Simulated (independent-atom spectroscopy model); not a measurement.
Model calculation of the specular X-ray reflectivity by Parratt recursion with Névot-Croce roughness and Henke factors; no beam divergence or background; θ is the grazing angle of incidence, not 2θ. Photon energy 17479.3 eV (λ = 0.7093 Å).

Problem. A film of BN lies on SiC (density 3.21 g/cm³, roughness 0.72 nm). What thickness, density and surface roughness give this curve?

```
θ (°)  log₁₀ R
  0.1     0.00
 0.15    -2.58
  0.2    -2.08
 0.25    -2.48
  0.3    -3.41
 0.35    -4.17
  0.4    -3.59
 0.45    -3.74
  0.5    -4.35
 0.55    -5.08
  0.6    -4.62
 0.65    -4.64
  0.7    -5.04
 0.75    -5.60
  0.8    -5.47
 0.85    -5.44
  0.9    -5.70
 0.95    -6.08
    1    -6.17
 1.05    -6.18
  1.1    -6.36
 1.15    -6.63
  1.2    -6.80
 1.25    -6.88
  1.3    -7.03
 1.35    -7.24
  1.4    -7.42
 1.45    -7.55
  1.5    -7.71
 1.55    -7.89
  1.6    -8.07
 1.65    -8.24
  1.7    -8.40
 1.75    -8.58
  1.8    -8.77
 1.85    -8.95
```

Solution. The curve was made with thickness 9.5 nm, density 1.9 g/cm³ and roughness 0.42 nm. In a fit the fringe spacing fixes the thickness, the fringe contrast the density (the film is lighter than the substrate, whose critical angle can dominate), and the decay at high angle the roughness. Three successive clear minima on this grid, from 0.35° to 0.75°, give λ/(2Δsin θ) ≈ 10 nm without a refraction correction.
